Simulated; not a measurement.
An input:

Input:
```yaml
crystal:
  lattice:
    - [5.7948, 0.0, 0.0]
    - [0.0, 5.7948, 0.0]
    - [0.0, 0.0, 6.9108]
  atoms:
    - { symbol: Si, position: [0.0856, 0.0856, 0.0] }
    - { symbol: Si, position: [0.4144, 0.5856, 0.75] }
    - { symbol: Si, position: [0.9144, 0.9144, 0.5] }
    - { symbol: Si, position: [0.5856, 0.4144, 0.25] }
    - { symbol: Si, position: [0.16944, 0.3721, 0.24544] }
    - { symbol: Si, position: [0.1279, 0.66944, 0.99544] }
    - { symbol: Si, position: [0.83056, 0.6279, 0.74544] }
    - { symbol: Si, position: [0.8721, 0.33056, 0.49544] }
    - { symbol: Si, position: [0.66944, 0.1279, 0.00456] }
    - { symbol: Si, position: [0.6279, 0.83056, 0.25456] }
    - { symbol: Si, position: [0.33056, 0.8721, 0.50456] }
    - { symbol: Si, position: [0.3721, 0.16944, 0.75456] }
kpoints:
  mp_grid: { grid: [4, 4, 4] }
basis: { xc_grid: 2 }
hamiltonian:
  xc: pbe
  pseudopotentials: { paw: { folder: ./paw }, kind: paw }
scf:
  occupations: { method: gaussian, width: 0.05 }
relax:
  f_tol: 0.02
  max_steps: 150
  cell: {}
output: { eigenvalues: true }
```

Q: How many symmetry operations and irreducible k-points will the run report?

A: 8 operations, 18 of 64 k-points.

Q: With a cutoff of 420 eV, how many plane waves at Γ?

A: 4539.

It took about 50 core-seconds (a rough figure) on shared server cores.

Space group P4_32_12. The start of the workflow was typed in or built on a structure type; neither database checked (COD, Materials Project) lists it. It is not the phase usual at ambient conditions (space group No. 227). Symmetry was held in the PBE relaxation; whether a distortion lowers the energy is not shown.

Potentials: the earlier of the program's two PAW sets.

The program is a plane-wave DFT code.
